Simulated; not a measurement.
MgAl2O4 (spinel, space group No. 227) at seven volumes, r²SCAN in a plane-wave PAW code, atoms relaxed at each in a fixed cubic cell. One row is withheld.

| V (Å³/atom) | P (GPa) | gap on the k-mesh (eV) |
|---|---|---|
| 8.585 | 22.88 | 7.19 |
| 8.868 | 14.07 | 6.84 |
| 9.151 | ? | ? |
| 9.434 | 0.01 | 6.20 |
| 9.717 | -5.58 | 5.91 |
| 10.000 | -10.39 | 5.63 |
| 10.283 | -14.53 | 5.37 |

### Question
Fit the shown pressures and predict the withheld one.

### Answer
P = (3/2)B₀(x^(7/2) − x^(5/2))[1 + (3/4)(B′ − 4)(x − 1)] with x = (V₀/V)^(2/3). Least squares on the six rows gives V₀ = 9.434 Å³/atom, B₀ = 201 GPa, B′ = 4.02. At V = 9.151, x = 1.0205 and P = 6.51 GPa. The run itself gave 6.51 GPa.

### Question
Do the same for the gap.

### Answer
A parabola in y = ln(V/V₀) gives E_g = 6.20 + (-10.0)y + (5)y² eV; at y = -0.0305 that is 6.51 eV. The run gave 6.51 eV.

Space group Fd-3m (spinel). The r²SCAN relaxation kept the symmetry of its start; of distortions, only those at the zone centre were tested.

Potentials: the later of the program's two PAW sets.
